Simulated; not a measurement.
As:
```
CELL_PARAMETERS angstrom
      5.72527     0.00000     0.00000
      0.00000     5.72527     0.00000
      0.00000     0.00000    32.00000
ATOMIC_POSITIONS crystal
  As 0.00000 0.00000 0.50000
  As 0.50000 0.50000 0.50000
  As 0.15246 0.65246 0.54186
  As 0.84754 0.34754 0.54186
  As 0.34754 0.15246 0.45814
  As 0.65246 0.84754 0.45814
```
Free-standing layer in the xy plane with vacuum along z and no interaction between images.

Relaxed with PBE. Special points in fractions of this cell's reciprocal vectors: M (0.500, 0.500, 0.000); Γ (0.000, 0.000, 0.000); X (0.000, 0.500, 0.000).

List the band energies nearest the Fermi level at these points for DFT-PBE with PAW potentials.

In eV from the Fermi level; about four levels below and three above (degenerate sets whole), none deeper than 8.9 eV; points with the same levels are listed once.

| k | below | above |
|---|---|---|
| M | -2.36 -2.36 -0.15 -0.15 | 1.23 1.23 2.10 2.10 |
| Γ | -2.51 -2.51 -2.24 -1.13 -0.29 | 0.63 0.63 1.59 |
| X | -3.49 -3.49 -1.61 -1.61 | 0.28 0.28 0.88 0.88 |

Space group P-42_1m. The layer was typed in or built on a layer type; whether it exists free-standing was not checked. The cell was relaxed with PBE under the symmetry of its start; its stability against distortions is not shown here. Spin–orbit coupling is left out wherever it is not named.

Potentials: the later of the program's two PAW sets.
